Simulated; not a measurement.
LaSe (rock salt, Fm-3m) under volume change, PBE (plane waves, PAW), scaled uniformly.

| V (Å³/atom) | E − E(relaxed) (meV/atom) | P (GPa) |
|---|---|---|
| 25.891 | 58.8 | 8.03 |
| 26.745 | 24.6 | 4.89 |
| 27.598 | 5.8 | 2.24 |
| 28.452 | 0.0 | 0.00 |
| 29.305 | 5.2 | -1.90 |
| 30.159 | 19.7 | -3.50 |
| 31.012 | 42.1 | -4.86 |

Task: What does a third-order Birch–Murnaghan fit give for V₀, B₀ and B′?

Result: V₀ = 28.45 Å³/atom, B₀ = 68.6 GPa, B′ = 4.6.

The workflow started from an entry of the Crystallography Open Database (COD). Whether it is the stable phase at ambient conditions was not checked. The PBE relaxation kept the symmetry of its start; whether a distortion lowers the energy is not shown. Scalar-relativistic: spin–orbit coupling is off unless named, which matters more the heavier the elements.

Potentials: the later of the program's two PAW sets.
